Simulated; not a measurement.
MnNi3 (Cu3Au type, Pm-3m) at seven volumes, DFT-PBE with PAW potentials, scaled uniformly. One row is withheld.

| V (Å³/atom) | P (GPa) |
|---|---|
| 10.316 | 20.89 |
| 10.656 | 12.64 |
| 10.996 | 5.74 |
| 11.336 | 0.00 |
| 11.676 | -4.77 |
| 12.016 | ? |
| 12.356 | -12.11 |

**Question.** Fit the shown pressures and predict the withheld one.

**Answer.** P = (3/2)B₀(x^(7/2) − x^(5/2))[1 + (3/4)(B′ − 4)(x − 1)] with x = (V₀/V)^(2/3). Least squares on the six rows gives V₀ = 11.336 Å³/atom, B₀ = 175 GPa, B′ = 5.04. At V = 12.016, x = 0.9619 and P = -8.80 GPa. The run itself gave -8.76 GPa.

The workflow started from an entry of the Crystallography Open Database (COD). Its standing as an ambient phase is unchecked. The cell was relaxed with PBE under the symmetry of its start; whether a distortion lowers the energy is not shown. Magnetic state: ferromagnetic, chosen from 5 collinear starts compared on coarse meshes (ties went to the first, and starts can fall back to one state), not a proven ground state.

Potentials: the later of the program's two PAW sets.
